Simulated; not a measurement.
**rocksalt-structured RaSe**

Method: r²SCAN, scalar-relativistic; no spin polarisation; PAW, 600 eV, 6×6×6 k-mesh, Gaussian smearing of 0.05 eV. The datasets are the program's generated set soft_2.

```cif
data_structure
_symmetry_space_group_name_H-M 'Fm-3m'
_symmetry_Int_Tables_number 225
_cell_length_a 6.8481
_cell_length_b 6.8481
_cell_length_c 6.8481
_cell_angle_alpha 90.000
_cell_angle_beta 90.000
_cell_angle_gamma 90.000
_cell_volume 321.15
loop_
_atom_site_label
_atom_site_type_symbol
_atom_site_symmetry_multiplicity
_atom_site_Wyckoff_symbol
_atom_site_fract_x
_atom_site_fract_y
_atom_site_fract_z
_atom_site_occupancy
Ra1 Ra 4 b 0.50000 0.00000 0.00000 1
Se1 Se 4 a 0.00000 0.00000 0.00000 1
```

The start was a prototype's sites filled with these elements, not a measured cell.

The cell above was scaled in volume, its shape and atoms being fixed by the lattice's symmetry. Energies are counted from the cell above.

The cell is relaxed to zero pressure at this level.

```
V (Å³/atom)  ΔE (meV/atom)  P (GPa)  gap on the mesh (eV)
      38.54            7.6      1.6                  2.56
      39.34            1.8      0.7                  2.59
      40.14            0.0      0.0                  2.62
      40.95            1.8     -0.7                  2.64
      41.75            6.8     -1.3                  2.66
      42.95           19.6     -2.1                  2.69
```

(1) What do the points give for the equilibrium volume, the bulk modulus and its pressure derivative (third-order Birch–Murnaghan)?

Answer:

(1) V0 = 40.13 Å³/atom, B0 = 36 GPa, B0′ = 4.5.

B0·V0 = 35.7 GPa × 40.13 Å³ = 8.95 eV/atom sets the scale: near the minimum ΔE ≈ ½ B0 V0 x², with x = V/V0 − 1, and a pressure of 0.4 GPa squeezes the volume by about 1 %. At the ends of the curve: x = −4.0 % predicts 7.0 meV/atom and the run gives 7.6; x = +7.0 % predicts 22.2 meV/atom and the run gives 19.6. The curve is steeper than the parabola on the compressed side and flatter on the expanded side: the bulk modulus rises with pressure.

Kohn–Sham gaps of semilocal functionals lie under measured ones, often by a third or more. Scalar-relativistic only: spin–orbit splittings of the heavy atoms' levels are missing.

Timing: 6 of the runs behind this (r2SCAN single point; inputs of 2 atoms) took 5.3 to 20 s of wall time each (median 6.2 s), on 2 threads (processor not recorded). The program was a development build.
